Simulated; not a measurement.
Relaxation of Al2ZnB

Theory: DFT PBEsol, scalar-relativistic, plane waves, PAW. Run with 420 eV cutoff, 8×8×8 k-mesh, Gaussian smearing of 0.10 eV, no spin polarisation.

What was changed: 2 of 6 Al sites taken by B, cell and atoms relaxed.

Command:

```bash
dft run input.yaml --threads 1 --pin off --max-ram 2560MiB --backend cpu --events-out ev --progress --plain --runs-dir out
```

Input:

```yaml
crystal:
  lattice:
    - [-3.7164279297, 3.7164279297, 0.0]
    - [0.0, 3.7164279297, -3.7164279297]
    - [-3.7164279297, 0.0, -3.7164279297]
  atoms:
    - { symbol: Al, position: [0.5, 0.0, 0.5] }
    - { symbol: Al, position: [0.0, 0.5, 0.0] }
    - { symbol: B, position: [0.5, 0.5, 0.0] }
    - { symbol: Al, position: [0.0, 0.0, 0.5] }
    - { symbol: Al, position: [0.5, 0.0, 0.0] }
    - { symbol: B, position: [0.0, 0.5, 0.5] }
    - { symbol: Zn, position: [0.0, 0.0, 0.0] }
    - { symbol: Zn, position: [0.5, 0.5, 0.5] }
basis:
  ecutwfc: 420
kpoints:
  mp_grid: { grid: [8, 8, 8] }
hamiltonian:
  xc: pbesol
scf:
  occupations: { method: gaussian, width: 0.1 }
output:
  forces: true
  stress: true
  eigenvalues: true
relax:
  adjacent_minimum: "off"
  f_tol: 0.015
  max_steps: 60
  cell: { stress_tol: 0.15 }
```

F is the free energy. Steps run on the plane waves of an earlier cell, but the last one, and at times one on the way, on a freshly chosen basis, so a repeated geometry can differ a little in energy.

Steps:

```csv
step,F − F(1) (eV),largest force component (eV/Å),V (Å³/atom),P (GPa)
1,0.0000,0.000,12.833,2.02
2,-0.1309,0.000,12.996,0.39
3,-0.2084,0.000,12.902,1.57
4,-0.2337,0.000,13.137,-0.17
5,-0.2436,0.000,13.202,-0.18
6,-0.2462,0.000,13.156,-0.08
7,-0.2479,0.000,13.163,0.00
8,-0.2591,0.000,13.163,0.13
9,-0.2592,0.000,13.180,0.07
10,-0.2593,0.000,13.180,0.07
```

Relaxed structure:

```
CELL_PARAMETERS angstrom
-3.68724 3.79551 0.32938
0.00000 3.46613 -3.46613
-3.68724 -0.32938 -3.79551
ATOMIC_POSITIONS crystal
Al 0.50000 0.00000 0.50000
Al 0.00000 0.50000 0.00000
B 0.50000 0.50000 0.00000
Al 0.00000 0.00000 0.50000
Al 0.50000 0.00000 0.00000
B 0.00000 0.50000 0.50000
Zn 0.00000 0.00000 0.00000
Zn 0.50000 0.50000 0.50000
```

It takes space group Imma (No. 74, orthorhombic). The conventional cell has a = 5.833 Å, b = 7.374 Å, c = 4.902 Å, α = 90.00°, β = 90.00°, γ = 90.00°. Al (site symmetry 2/m) is surrounded by 2 Zn at 2.45 Å and 4 Al at 2.65 Å and 4 B at 2.65 Å. B (site symmetry 2/m) is surrounded by 6 Al at 2.45 to 2.65 Å and 4 Zn at 2.65 Å. Al (site symmetry 2/m) is surrounded by 2 B at 2.45 Å and 4 Al at 2.65 Å and 4 Zn at 2.65 Å. Zn (site symmetry 2/m) has 6 Al at 2.45 to 2.65 Å and 4 B at 2.65 Å as nearest neighbours.

The run converged. The run took 2 min on 1 thread of Intel(R) Xeon(R) Platinum 8488C (Sapphire Rapids), on a shared host, peak memory 0.61 GiB.